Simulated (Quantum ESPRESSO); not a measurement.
# Quadrupole interaction in SnClF

```yaml
crystal:
  lattice:
    - [4.05498, 0.00000, 0.00000]
    - [0.00000, 4.05498, 0.00000]
    - [0.00000, 0.00000, 7.36387]
  atoms:
    - { symbol: Sn, position: [0.00000, 0.50000, 0.79639] }
    - { symbol: Sn, position: [0.50000, 0.00000, 0.20361] }
    - { symbol: Cl, position: [0.50000, 0.00000, 0.65063] }
    - { symbol: Cl, position: [0.00000, 0.50000, 0.34937] }
    - { symbol: F, position: [0.50000, 0.50000, 0.00000] }
    - { symbol: F, position: [0.00000, 0.00000, 0.00000] }
```
Geometry: a computed entry of the Materials Project; it was not checked against measured cells. It is SnClF in P4/nmm; whether this form has been observed was not checked. Stability against distortions was not tested.

Computed: field gradients by a PBE PAW density (pw.x of a modified build of Quantum ESPRESSO, JTH datasets) with the all-electron reconstruction of Petrilli and co-workers, 25 Ha, k-mesh 6×6×3 through Γ.

```
site             site symmetry  Vzz (10²¹ V/m²)   η_Q  ∣C_Q∣ (MHz)
---------------  -------------  ---------------  ----  -----------
Sn (atoms 1, 2)            4mm             2.09  0.00            –
Cl (atoms 3, 4)            4mm            -3.87  0.00  7.64 (³⁵Cl)
F (atoms 5, 6)            -4m2             0.66  0.00            –
```

Quadrupole moments taken as inputs (sizes, barn, from the tables of PySCF and pymatgen): ³⁵Cl 0.0817.

Principal values are ordered |Vxx| ≤ |Vyy| ≤ |Vzz|, η = (Vxx − Vyy)/Vzz, and C_Q = eQVzz/h is given by its size. Cores are frozen. Against all-electron runs on small test molecules, this scheme's |Vzz| missed by −3 to −9 % on Cl, −6 to +4 % (−29 % in KF) on F. Sn had no test against all-electron runs. Spin–orbit coupling is left out, a limit on Sn.
